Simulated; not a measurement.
Input:

Input:
```yaml
crystal:
  lattice:
    - [2.5410218485, 0.0, 0.0]
    - [-1.2705109242, 2.2005894723, 0.0]
    - [0.0, 0.0, 4.2032968085]
  atoms:
    - { symbol: B, position: [0.6666666667, 0.3333333333, 0.9997325881] }
    - { symbol: B, position: [0.3333333333, 0.6666666667, 0.4997325881] }
    - { symbol: N, position: [0.6666666667, 0.3333333333, 0.6252674119] }
    - { symbol: N, position: [0.3333333333, 0.6666666667, 0.1252674119] }
kpoints:
  mp_grid: { grid: [12, 12, 7] }
  band_path:
    path:
      - [[0.0, 0.0, 0.0], [0.5, 0.0, 0.0], [0.3333333333, 0.3333333333, 0.0], [0.0, 0.0, 0.0], [0.0, 0.0, 0.5], [0.5, 0.0, 0.5], [0.3333333333, 0.3333333333, 0.5], [0.0, 0.0, 0.5]]  # Γ-M-K-Γ-A-L-H-A
      - [[0.5, 0.0, 0.5], [0.5, 0.0, 0.0]]  # L-M
      - [[0.3333333333, 0.3333333333, 0.5], [0.3333333333, 0.3333333333, 0.0]]  # H-K
      - [VBM, CBM]
    npoints: 12
basis: { xc_grid: 2 }
hamiltonian:
  xc: pbesol
  pseudopotentials: { kind: paw }
scf:
  n_extra_bands: 8
  convergence: { dr2_threshold: 0.0000000001 }
  occupations: { method: fixed }
checkpoint: { write: static.run }
output:
  forces: true
  stress: true
  eigenvalues: true
  cutoff_correction: 700 eV
  dos:
    e_range: [-15.0, 12.0]
    de: 0.05
    nscf_kmesh: { grid: [19, 19, 10] }
    projected: { site_lists: { cell: [B, N] } }
```

Output (shortened):

```
Pseudopotential: B, paw, valence charge 3
Pseudopotential: N, paw, valence charge 5
Functional definition: PBEsol
Crystal: 4 atoms, lattice volume = 23.504 Å³
Basis set: ecut = 420 eV, 465 PW (Γ), exchange–correlation on 36×36×60 points (8 copies of the dense FFT grid, shifted against one another)
Bands: 16, of which v1, the nominal top of the filled ones, is band 8 counted from 1 (7 counted from 0)
Symmetry: 12 space group operations
Space group: P63mc (ITA 186), of the structure as read, at distance tolerance 2.9e-5 Å
k-points: 76 of 1008 (time reversal used)
SCF iter   1: F=—  HF=-1067.613228 eV  |F-HF|=—  |Δ(HF+E_count)|=         —  Δρ=1.17e-2  dr2=2.47e-2  ethr=1.77e-3  ⟨swp⟩=4.1  Hψ=4981  notcnv=0  defer=403
preconditioner: auto → none
SCF iter   2: F=—  HF=-1067.605772 eV  |F-HF|=—  |Δ(HF+E_count)|=   7.46e-3  Δρ=3.26e-3  dr2=1.83e-3  ethr=1.54e-4  ⟨swp⟩=2.8  Hψ=2465  notcnv=0  defer=452
SCF iter   3: F=—  HF=-1067.605249 eV  |F-HF|=—  |Δ(HF+E_count)|=   5.23e-4  Δρ=9.75e-4  dr2=1.42e-4  ethr=1.14e-5  ⟨swp⟩=2.1  Hψ=1651  notcnv=0  defer=452
SCF iter   4: F=—  HF=-1067.605231 eV  |F-HF|=—  |Δ(HF+E_count)|=   1.85e-5  Δρ=1.24e-4  dr2=1.16e-6  ethr=8.85e-7  ⟨swp⟩=2.3  Hψ=1660  notcnv=0  defer=351
SCF iter   5: F=—  HF=-1067.605236 eV  |F-HF|=—  |Δ(HF+E_count)|=   4.91e-6  Δρ=6.39e-6  dr2=3.87e-9  ethr=7.27e-9  ⟨swp⟩=2.6  Hψ=1658  notcnv=0  defer=184
SCF iter   6: F=-1067.605236 eV  HF=-1067.605236 eV  |F-HF|=6.55e-11  |Δ(HF+E_count)|=   2.73e-9  Δρ=9.32e-7  dr2=7.46e-11  ethr=1.00e-12  ⟨swp⟩=10.1  Hψ=6117  notcnv=0
SCF 1 converged in 6 iterations: F = -1067.605236 eV  dr2 = 7.46e-11
NSCF: frozen V_eff on 28 k-points
NSCF: frozen V_eff on 28 k-points
NSCF: frozen V_eff on 28 k-points
NSCF: frozen V_eff on 14 k-points
NSCF: frozen V_eff on 6 k-points
NSCF: frozen V_eff on 6 k-points
NSCF: frozen V_eff on 6 k-points
NSCF: frozen V_eff on 6 k-points
NSCF: frozen V_eff on 3 k-points
NSCF: frozen V_eff on 124 k-points
NSCF: frozen V_eff on 240 k-points
SCF converged after 6 iterations
Free energy (F): -1067.605236 eV
Harris-Foulkes:  -1067.605236 eV  (|F-HF|=6.55e-11)
Internal energy: -1067.605236 eV  (E = F + TS)
E sigma→0 (E₀):  -1067.605236 eV
Estimated correction to a cutoff of 700 eV: -0.015136 eV
Fermi energy:    11.378521 eV
--- Per-component energies (eV) ---
  E_band       = 52.738319
  E_kinetic    = 370.697427
  E_local      = -349.637077  (includes V_loc(G=0)·N_el)
  E_nonlocal   = 113.547523
  E_hartree    = 97.484327
  E_xc         = -185.554923
  E_vxc        = -231.656546  (∫ρ·V_xc dr)
  E_paw        = -397.148535  (= ΣΔE_a)
  E_vpaw       = -45.181776  (= ΣTr[D̂ρ^β])
  E_aug_tail   = 0.000199  (compensation charges beyond the density's cutoff)
  E_ewald      = -717.079797
  E_core_change = 0.085620  (= ΣΔE_core)
  E_smearing   =  0.000000  (= −TS)
  E_closure    =  0.000000  (closes the sum)
  Σ components = -1067.605236   (vs F -1067.605236, Δ=0.00e0)
  [band-id]    e_kinetic+e_local+e_nonlocal+2·e_hartree+e_vxc+e_vpaw+e_augmentation_tail = 52.738405   (vs E_band 52.738319, Δ=8.64e-5)
--- Forces (eV/Å), atoms counted from 1 ---
  atom   1  B      0.00000000     0.00000000    -0.00003094
  atom   2  B      0.00000000     0.00000000    -0.00003094
  atom   3  N      0.00000000     0.00000000     0.00003368
  atom   4  N      0.00000000     0.00000000     0.00003368
  max |Σ_I F_I| component: 5.48e-6 eV/Å
--- Stress (GPa, compression-positive) ---
       -0.011308       0.000000       0.000000
        0.000000      -0.011308       0.000000
        0.000000       0.000000      -0.007127
  P = ⅓ Tr σ = -0.0099 GPa (-0.099 kbar)
--- Band table (eV; the first three rows and the last of 76) ---
  k-point 0: bands = ["-9.1136", "-4.8840", "0.3158", "9.2320", "9.2320", "11.0979", "11.3785", "11.3785", "19.7180", "19.7180", "19.9527", "20.9124", "22.1325", "23.2744", "23.2744", "27.5128"]
  k-point 1: bands = ["-8.9904", "-5.3323", "0.9822", "9.3193", "9.3193", "10.4190", "11.2459", "11.2459", "19.8655", "19.8655", "20.2355", "20.9061", "22.2905", "23.0392", "23.0392", "27.1899"]
  k-point 2: bands = ["-8.6231", "-6.2603", "2.5534", "8.7572", "9.5722", "9.5722", "10.8938", "10.8938", "20.2834", "20.2834", "20.6470", "20.8909", "22.4357", "22.4357", "22.9109", "26.3426"]
  k-point 75: bands = ["-3.5687", "-3.5687", "2.5216", "2.5216", "3.1243", "3.9255", "8.2116", "8.2116", "20.3534", "20.8095", "20.8095", "22.4218", "25.8319", "25.8319", "28.0833", "28.0833"]
```

Cost: about 11 core-seconds (a rough figure) on shared cores.

Space group P6_3mc (wurtzite). Symmetry was held in the PBEsol relaxation.

Potentials: the later of the program's two PAW sets.

The program is a plane-wave DFT code.
